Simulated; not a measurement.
NbAu2 (space group P6/mmm)

```
CELL_PARAMETERS angstrom
      4.68744     0.00000     0.00000
     -2.34372     4.05944     0.00000
      0.00000     0.00000     2.76720
ATOMIC_POSITIONS crystal
  Nb 0.00000 0.00000 0.00000
  Au 0.66667 0.33333 0.50000
  Au 0.33333 0.66667 0.50000
```

The relaxed cell is deformed in two ways at once: its volume V is scaled, and at that volume it is stretched along z (the c axis of the conventional cell) so that c/a changes. Fractional atomic positions are held.

Method: PBE (plane waves to 420 eV, PAW, scalar-relativistic). k mesh 12×12×17 (Γ-centred), Fermi-Dirac smearing 0.05 eV. E stands for the smeared free energy. Stress and pressure are positive under compression. With partly filled bands, the response to shear is sensitive to the k mesh, so small differences along c/a are uncertain. NbAu2 is run without spin polarisation. NbAu2 was relaxed with its symmetry unable to fall. Spin-orbit coupling is left out, though Au is heavy. The zero of ΔE is the relaxed starting cell.

ΔE (meV/atom), with V/V₀ across and (c/a)/(c/a)₀ down:

```
(c/a)/(c/a)₀ \ V/V₀  0.960  0.973  0.987  1.000  1.013  1.027  1.040
-------------------  -----  -----  -----  -----  -----  -----  -----
0.960                   38     27     21     18     19     23     30
0.973                   26     16     10      8      9     13     21
0.987                   19     10      4      2      3      8     16
1.000                   17      7      2      0      2      7     14
1.013                   19      9      4      2      3      8     16
1.027                   25     15      9      7      8     13     20
1.040                   33     23     17     14     15     20     27
```

P (GPa), with V/V₀ across and (c/a)/(c/a)₀ down:

```csv
(c/a)/(c/a)₀ \ V/V₀,0.960,0.973,0.987,1.000,1.013,1.027,1.040
0.960,8.9,5.9,3.2,0.7,-1.6,-3.8,-5.7
0.973,8.5,5.5,2.8,0.3,-2.0,-4.1,-6.0
0.987,8.2,5.3,2.6,0.1,-2.2,-4.3,-6.2
1.000,8.1,5.2,2.5,0.0,-2.3,-4.4,-6.3
1.013,8.2,5.2,2.5,0.0,-2.3,-4.4,-6.3
1.027,8.3,5.4,2.7,0.2,-2.1,-4.2,-6.2
1.040,8.6,5.7,2.9,0.4,-1.9,-4.0,-6.0
```

Derived quantities:

- Modulus against c/a change at fixed volume, (3/4V)·∂²E/∂(ln c/a)² (fit, atoms clamped) = 140 GPa
- Lowest place on the grid = V/V₀ = 1.000, (c/a)/(c/a)₀ = 1.000 (0 meV/atom)
- Highest place on the grid = V/V₀ = 0.960, (c/a)/(c/a)₀ = 0.960 (38 meV/atom)

The 49 points together took about 7 core-minutes (a rough figure).

(A scan under strain: stresses follow from slopes of the energy per volume, elastic moduli from its curvatures.)
